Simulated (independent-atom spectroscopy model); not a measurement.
Calculated by the mixture rule from the Elam, Ravel and Sieber tables (narrow beam). Densities come from database cells, mostly DFT-relaxed, and some compounds are hypothetical. Photon energy 140.5 keV.

Problem. Order these materials by narrow-beam half-value layer (mm), smallest first.
A. LiNiCSO₇ (2.639 g/cm³)
B. GdGe₄Rh₆ (10.403 g/cm³)
C. TaS₃ (5.882 g/cm³)
D. CdIO₄ (5.297 g/cm³)
E. Sr₂HoSbO₆ (6.442 g/cm³)

Solution. C (0.956), B (1.11), E (1.46), D (2.14), A (15.6).
